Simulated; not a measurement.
Data:

Co:
```yaml
crystal:
  lattice:
    - [2.47268, 0.00000, 0.00000]
    - [-1.23634, 2.14141, 0.00000]
    - [0.00000, 0.00000, 8.07332]
  atoms:
    - { symbol: Co, position: [0.00000, 0.00000, 0.00000] }
    - { symbol: Co, position: [0.00000, 0.00000, 0.50000] }
    - { symbol: Co, position: [0.33333, 0.66667, 0.25000] }
    - { symbol: Co, position: [0.66667, 0.33333, 0.75000] }
```
The run is spin-polarised.

This is the r²SCAN-relaxed structure.

Problem. All from r²SCAN (plane waves, PAW), unless another level is named. Estimate the magnetic order.

Solution. ferromagnetic.

Space group P6_3/mmc (dhcp (α-La type)). The workflow started from a Materials Project entry (that database holds measured and hypothetical structures alike). Its sites differ from those of the usual phase in this space group: another stacking or structure type. Symmetry was held in the r²SCAN relaxation; whether a distortion lowers the energy is not shown. The final state is ferromagnetic, chosen from 3 collinear starts compared on coarse meshes (ties went to the first, and starts can fall back to one state), not a proven ground state. Other orbital occupations within this spin state were not tried. For itinerant 3d metals, meta-GGAs of the SCAN family and hybrids are commonly reported to give too large moments.

Potentials: the later of the program's two PAW sets.
